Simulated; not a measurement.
Q: CsCl (rock salt, Fm-3m) is relaxed with PBEsol in a plane-wave PAW code. What lattice parameters of the conventional cell result?

A: a = 6.898 Å.

Q: Is it a metal or does it have a gap at this level?

A: A gap of 4.89 eV, indirect.

The first step of the workflow began from a Materials Project structure, measured or hypothetical; the Crystallography Open Database files this formula in space group No. 225, but the cells were not matched. It is not the phase usual at ambient conditions (space group No. 221). The cell was relaxed with PBEsol under the symmetry of its start; its stability against distortions is not shown here. Scalar-relativistic: spin–orbit coupling is off unless named, which matters more the heavier the elements.

Potentials: the later of the program's two PAW sets.
